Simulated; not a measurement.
A starting guess for Hf3N4:

```
CELL_PARAMETERS angstrom
     -3.35050     3.35050     3.35050
      3.35050    -3.35050     3.35050
      3.35050     3.35050    -3.35050
ATOMIC_POSITIONS crystal
  Hf 0.25000 0.62500 0.37500
  Hf 0.37500 0.25000 0.62500
  Hf 0.75000 0.87500 0.12500
  Hf 0.12500 0.75000 0.87500
  Hf 0.62500 0.37500 0.25000
  Hf 0.87500 0.12500 0.75000
  N  0.12600 0.12600 0.12600
  N  0.87400 0.50000 0.00000
  N  0.50000 0.00000 0.37400
  N  0.00000 0.87400 0.50000
  N  0.37400 0.50000 0.00000
  N  0.62600 0.62600 0.62600
  N  0.00000 0.37400 0.50000
  N  0.50000 0.00000 0.87400
```

Question: What pressure and largest force component does PBE in a plane-wave PAW code find here?

Answer: 6.5 GPa and 0.18 eV/Å.

Question: Cell and atoms are relaxed under the start's symmetry. What changes?

Answer: The volume grows by 1.5 % and the energy changes by -7 meV/atom; space group I-43d. Structure at the end of this first relaxation, on a coarse k-mesh:
```
CELL_PARAMETERS angstrom
     -3.36714     3.36714     3.36714
      3.36714    -3.36714     3.36714
      3.36714     3.36714    -3.36714
ATOMIC_POSITIONS crystal
  Hf 0.25000 0.62500 0.37500
  Hf 0.37500 0.25000 0.62500
  Hf 0.75000 0.87500 0.12500
  Hf 0.12500 0.75000 0.87500
  Hf 0.62500 0.37500 0.25000
  Hf 0.87500 0.12500 0.75000
  N  0.13301 0.13301 0.13301
  N  0.86699 0.50000 0.00000
  N  0.50000 0.00000 0.36699
  N  0.00000 0.86699 0.50000
  N  0.36699 0.50000 0.00000
  N  0.63301 0.63301 0.63301
  N  0.00000 0.36699 0.50000
  N  0.50000 0.00000 0.86699
```

The PBE relaxation kept the symmetry of its start. The run is not spin-polarised. Scalar-relativistic: spin–orbit coupling is off unless named, which matters more the heavier the elements.

Potentials: the later of the program's two PAW sets.
